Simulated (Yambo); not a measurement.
Yambo run on GaS (space group R-3m, No. 166). The wavefunctions are PBE (stringent potentials; Quantum ESPRESSO, PseudoDojo norm-conserving, 114 Ry, no spin-orbit coupling) ones on a 4×4×4 mesh (27 occupied bands); a = b = c = 7.9636 Å, α = β = γ = 26.15°.

Yambo input:

```
rim_cut
gw0
dyson
el_el_corr
HF_and_locXC
ppa
em1d
RandQpts= 1000000
RandGvec= 1 Ry
EXXRLvcs= 114 Ry
VXCRLvcs= 456 Ry
Chimod= "HARTREE"
% BndsRnXp
 9 | 256 |
%
NGsBlkXp= 12 Ry
% LongDrXp
 1.0 | 1.0 | 1.0 |
%
PPAPntXp= 27.2114 eV
% GbndRnge
 1 | 141 |
%
GTermKind= "BG"
DysSolver= "n"
ExtendOut
% QPkrange
 13 | 13 | 27 | 28 |
%
```

k points by index: 13 = Z.

Resulting energies as the program prints them:

```
#    K-point    Band    Eo [eV]    E [eV]    E-Eo [eV]    Vxc [eV]    Vnlxc [eV]    Sc|Eo [eV]    Sc|E [eV]    dSc/dw|Eo [eV]    Re(Z)    Im(Z)
#
    13    27    0.000000    -0.865363    -0.865363    -13.55511    -15.59909    0.941836    1.178623    -7.445098    0.785172    -0.001422
    13    28    1.479184    1.751987    0.272803    -12.57257    -8.362456    -3.870235    -3.937310    -6.688134    0.802705    -0.001299
```
(The two width columns are left out.) Convergence of these settings isn't established.

Geometry relaxed with PBE+D3(BJ).

This is not the ordinary phase of the substance; no match was found in the copy of COD used, and its stability was not checked.
